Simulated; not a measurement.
**SnO at a changed volume — 119Sn Mössbauer parameters**

Cell: a measured structure from the Crystallography Open Database (COD), relaxed with PBE at fixed cell and then changed (volume scaled by 0.96, ions relaxed).

```
Sn O
1.0
     3.74726    0.00000    0.00000
     0.00000    3.74726    0.00000
     0.00000    0.00000    4.77538
Sn O
2 2
Direct
  0.50000 0.00000 0.24855
  0.00000 0.50000 0.75145
  0.00000 0.00000 0.00000
  0.50000 0.50000 0.00000
```

Sites (sets of like atoms) are named by element and the number of their first atom in this list.

All values are calculated (DFT, PBE, plane waves and PAW, scalar-relativistic, 420 eV cutoff, Γ-centred 12×12×10 k-points, Fermi–Dirac smearing 0.05 eV), not measured.

Isomer shifts (against SnO₂) follow from the electron density at the nucleus, δ = α(ρ − ρ₀), with α = 0.099 mm s⁻¹ a₀³ and ρ₀ = 183191.44 a₀⁻³ from a line fitted to 8 measured compounds at this level of theory (rms miss 0.12 mm/s). ΔE_Q = ½eQV_zz(1 + η²/3)^½ with Q = -0.132 b for the 23.9 keV state.

Q: Give the isomer shift and quadrupole splitting of each Sn site.

A: 

```csv
site,atoms,first shell,ρ − ρ₀ (a₀⁻³),δ (mm/s),ΔE_Q (mm/s),η
Sn,"1, 2",4 O at 2.22 Å,26.2,2.59,1.51,0.00
```

The shift of Sn is typical of Sn(II), and the large splitting points to a stereochemically active lone pair.

The run finds no gap above 0.1 eV (a metal, or nearly one), so the gradients can move by 10 % or more with the k-mesh. Without spin–orbit coupling (the program notes it for Sn) the gradients can shift by some per cent, and by up to a factor of two, as the program warns. Semilocal functionals make gaps too small and can close them, so the real compound need not be a metal. At this changed cell the PBE pressure is 5 GPa.

Time and hardware: the run behind this (4 atoms in its input) needed 27 s on one thread of Intel Xeon 6975P-C (Granite Rapids), with a peak memory of 0.6 GiB. The command was `dft run input.yaml --threads 1 --pin off --max-ram 3072MiB --backend cpu --events-out ev --progress --plain --runs-dir out`. The host was shared, so the time is rough. The program was a development build.
